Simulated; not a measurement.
**How far is PAW off for ThTl3?**

```
CELL_PARAMETERS angstrom
4.74800 0.00000 0.00000
0.00000 4.74800 0.00000
0.00000 0.00000 4.74800
ATOMIC_POSITIONS crystal
Th 0.00000 0.00000 0.00000
Tl 0.00000 0.50000 0.50000
Tl 0.50000 0.00000 0.50000
Tl 0.50000 0.50000 0.00000
```

Atoms are numbered in the order listed.

The cell is COD entry 1540061, as deposited and not checked against the literature; nothing was relaxed.

Spin–orbit coupling is left out, though it moves levels of the heavy atoms by tenths of an eV or more.

Methods: DFT, r2SCAN, PAW with the program's default frozen-core files, scalar-relativistic; DFT, r2SCAN, all-electron LAPW, scalar-relativistic.

For PAW: a Γ-centred 7×7×7 k mesh, Fermi–Dirac smearing of 0.03 eV, cutoff 500 eV, no spin polarisation; the PAW files were made with PBE, and the program remakes their frozen cores for this functional. LAPW targets a basis error of 1 meV/atom. The runs share mesh, smearing and spin set-up. Plane-wave (PAW) pressures include the program's estimate of the Pulay term.

Stress and pressure are positive in compression.

Levels count from the Fermi level.

```json
{"quantity": "pressure (GPa)", "PAW": "2.47", "LAPW": "2.51"}
{"quantity": "highest filled level at Γ (eV)", "PAW": "-1.319", "LAPW": "-1.319"}
{"quantity": "lowest empty level at Γ (eV)", "PAW": "0.935", "LAPW": "0.940"}
{"quantity": "highest filled level at M (eV)", "PAW": "-0.772", "LAPW": "-0.774"}
{"quantity": "lowest empty level at M (eV)", "PAW": "1.078", "LAPW": "1.082"}
{"quantity": "highest filled level at X (eV)", "PAW": "-1.397", "LAPW": "-1.399"}
{"quantity": "lowest empty level at X (eV)", "PAW": "0.833", "LAPW": "0.836"}
```

Of two timed runs behind this (inputs of 4 atoms), the shorter took 22 s of wall time and the longer 73 s, on one thread of Arm Neoverse V1. Launch command: `dft run input.yaml --threads 1 --pin off --max-ram 4096MiB --backend cpu --events-out ev --progress --plain --runs-dir out`. The hosts were shared, and the program was a development build.
